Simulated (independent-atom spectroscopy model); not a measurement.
SrLu₂S₄: ion backscattering

Material: SrLu₂S₄, density 5.747 g/cm³ (from a DFT-relaxed cell). Simulated ion backscattering from a thin film (Rutherford cross sections with L'Ecuyer screening, mean atomic weights, no energy loss or resonances); ideal resolution, and atoms about as light as the ion give no peak.

Conditions: 0.3 MeV ¹H ions, scattering angle 165°.

```
energy (keV)  assignment  relative intensity  kinematic factor  cross section (b/sr)
       265.1           S                10.6            0.8838                  3.78
       286.7          Sr                14.7            0.9558                  21.1
       293.3          Lu               100.0            0.9776                  71.5
```

Q: How do the shares of the listed intensity compare with the atomic fractions?

A: Lu: 79.8 % of the intensity, 28.6 % of the atoms; Sr: 11.8 % of the intensity, 14.3 % of the atoms; S: 8.4 % of the intensity, 57.1 % of the atoms. The Rutherford cross section grows roughly as Z².
